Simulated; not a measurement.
## Stability test of a YF₃ cell

These are results of DFT PBE, scalar-relativistic, plane waves, PAW, not measurements. Plane waves to 420 eV, a k mesh through Γ of 6×6×6 on the computed 4-atom cell and Gaussian smearing (0.02 eV); no spin polarisation.

The cell below (4 atoms, Pm-3m (No. 221)) is relaxed within its symmetry. It is a trial structure, and others of YF₃ can lie lower.

```yaml
crystal:
  lattice:
    - [4.37923, 0.00000, 0.00000]
    - [0.00000, 4.37923, 0.00000]
    - [0.00000, 0.00000, 4.37923]
  atoms:
    - { symbol: Y, position: [0.00000, 0.00000, 0.00000] }
    - { symbol: F, position: [0.50000, 0.00000, 0.00000] }
    - { symbol: F, position: [0.00000, 0.50000, 0.00000] }
    - { symbol: F, position: [0.00000, 0.00000, 0.50000] }
```

For the test a repeat of it with 8 atoms was strained at random by about 1.5 %, the atoms were moved at random (σ = 0.05 Å), and all was relaxed without symmetry on a coarse k mesh with 0.1 eV smearing.

Task: Is the structure stable against such a distortion?

Result: It returns to Pm-3m (No. 221), within 1 meV/atom of the start's energy. So it is a local minimum, stable against the distortions that fit this cell and this draw; softer or longer ones aren't excluded.

Wall-clock times, where recorded: PBE single point (8 atoms), 1.9 s; PBE cell relaxation (2 runs, 4 to 8 atoms), 3.2 to 36 s each. They ran on one thread of Intel Xeon 6975P-C (Granite Rapids). Each time covers all that its run computed. The hosts were shared, so the times are rough. The program was a development build.
